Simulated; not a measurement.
## Sensitivity of the gradients in MoS2 with Zr replacing Mo to the input

Cell: a supercell of MoS2 (space group P6_3/mmc) built from an entry of the Crystallography Open Database (COD), with all atoms left at the host's positions.

Space group P-6m2 (No. 187); a = 9.5070, c = 12.3240 Å, γ = 120.00°.

```csv
site,Wyckoff,site symmetry,x,y,z
Zr,1a,-6m2,0.0000,0.0000,0.0000
Mo2,6l,m..,0.0000,0.3333,0.0000
Mo6,1c,-6m2,0.3333,0.6667,0.0000
Mo8,1e,-6m2,0.6667,0.3333,0.0000
Mo10,3k,mm2,0.1111,0.8889,0.5000
Mo12,3k,mm2,0.1111,0.5556,0.5000
Mo14,3k,mm2,0.4444,0.2222,0.5000
S19,2g,3m.,0.0000,0.0000,0.3730
S20,12o,1,0.0000,0.3333,0.3730
S24,2h,3m.,0.3333,0.6667,0.3730
S26,2i,3m.,0.6667,0.3333,0.3730
S28,6n,.m.,0.1111,0.8889,0.8730
S30,6n,.m.,0.1111,0.5556,0.8730
S32,6n,.m.,0.4444,0.2222,0.8730
```

One atom of each set is listed.

Reference run. Method: Kohn–Sham DFT, PBE, plane waves and PAW, scalar-relativistic, 420 eV cutoff, Γ-centred 3×3×2 k-points, Fermi–Dirac smearing 0.01 eV.

Question: The input is changed as follows: `total_charge`: not typed → 1; `hamiltonian.hubbard`: not typed → {sites: [{species: Mo, l: d, u_eff: 8.0}], double_counting: fll}; `scf.initial_density.chi_scale`: not typed → 0.1. What happens to V_zz (10²¹ V/m²) and η?

Answer: 

```tsv
site	V_zz reference	η reference	V_zz changed	η changed
Zr	-8.59	0.00	-9.69	0.00
Mo2	-6.22	0.63	-26.4	0.17
Mo6	-6.69	0.00	-24.1	0.00
Mo8	-6.71	0.00	-26.6	0.00
Mo10	-7.39	0.00	-22.2	0.03
Mo12	-7.26	0.01	-22.0	0.02
Mo14	-7.21	0.00	-22.0	0.03
S19	-5.19	0.00	-6.10	0.00
S26	-4.95	0.00	-5.92	0.00
S28	-8.18	0.49	-6.52	0.76
S30	-4.60	0.04	-5.65	0.25
S32	-4.73	0.17	-6.24	0.15
```

The largest change of V_zz is on Mo2, from -6.22 to -26.4. Where |V_zz| stays above 0.1, η moves most on Mo2, from 0.63 to 0.17. The table leaves out 2 of the 14 sites, with |V_zz| up to 5.80; their tensors move by 0.91 at most along any direction. The statements above cover all sites. The changed cell holds a charge of +1 on a uniform background, so it isn't the same centre. It has an odd number of electrons and no spin polarisation, so the extra carrier is shared by both spins and spread out, where a real one carries spin and can localise. SCF iterations: 11 and 22. New warnings: filled band counts differ across k points.

On the reference run: The run isn't spin-polarised, and a state with spin may lie lower. The defect repeats with the cell of 54 atoms, so it feels its images: sites between two images don't show the values beside a lone defect, and zeros or small values of η there can come from the images' arrangement. Mo and S carry a gradient in the pure host already, so the values there aren't the defect's effect alone. The defect cell has no gap above 0.1 eV on its mesh, so the values can hang on the smearing and the k-mesh. Without spin–orbit coupling (the program notes it for Mo and Zr) the gradients can shift by some per cent, and by up to a factor of two, as the program warns. The neighbours have not yet relaxed around the defect (largest force 1.5 eV/Å), so a real crystal will differ.

Timing: of two timed runs behind this (inputs of 54 atoms), the shorter took 51 s of wall time and the longer 84 s, on 4 threads of Intel Xeon 6975P-C (Granite Rapids). Launch command: `dft run input.yaml --threads 4 --pin off --max-ram 8192MiB --backend cpu --events-out ev --progress --plain --runs-dir out`. The machines were shared with other jobs. The program was a development build.
